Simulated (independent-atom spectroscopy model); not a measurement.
**Dy₁₂Co₅Bi: electron-excited X-ray lines**

Material: Dy₁₂Co₅Bi, density 9.25 g/cm³ (from a DFT-relaxed cell). Calculated thin-foil intensities (RBEB ionisation, xraylib yields and rates) for an ideal detector. Only a fixed set of main lines is modelled (Kα, Kβ; from Sc Lℓ, Lη, Lα, Lβ1-4,6,15, Lγ1-3; from Gd Mα and Mβ, which are rough), and Siegbahn partners within 80 eV are merged at their weighted mean. Lines under 0.5 % are left out.

Conditions: 200 keV beam, spectrum up to 20 keV.

Peaks as energy (keV) (assignment, relative intensity): 0.678 (Co Lℓ, 3.1), 0.693 (Co Lη, 0.84), 0.776 (Co Lα1,2, 35.8), 0.791 (Co Lβ1, 10.2), 0.866 (Co Lβ3,4, 2.0), 1.291 (Dy Mα1,2, 68.9), 1.328 (Dy Mβ, 26.1), 2.422 (Bi Mα1,2, 14.2), 2.525 (Bi Mβ, 7.3), 5.743 (Dy Lℓ, 4.2), 6.491 (Dy Lα1,2, 100.0), 6.534 (Dy Lη, 1.2), 6.925 (Co Kα1,2, 43.0), 7.204 (Dy Lβ4, 8.4), 7.248 (Dy Lβ1, 44.0), 7.370 (Dy Lβ3, 11.8), 7.374 (Dy Lβ6, 0.99), 7.636 (Dy Lβ2,15, 16.9), 7.649 (Co Kβ1,3, 5.8), 8.426 (Dy Lγ1, 7.7), 8.737 (Dy Lγ2,3, 4.9), 10.731 (Bi Lα2, 0.87), 10.839 (Bi Lα1, 7.6), 12.976 (Bi Lβ2,15, 1.6), 13.024 (Bi Lβ1, 2.9), 15.248 (Bi Lγ1, 0.60).

Q: How do the shares of the listed intensity compare with the atomic fractions?

A: Dy: 68.5 % of the intensity, 66.7 % of the atoms; Co: 23.4 % of the intensity, 27.8 % of the atoms; Bi: 8.2 % of the intensity, 5.6 % of the atoms. Ionisation cross sections and fluorescence yields differ from line to line.
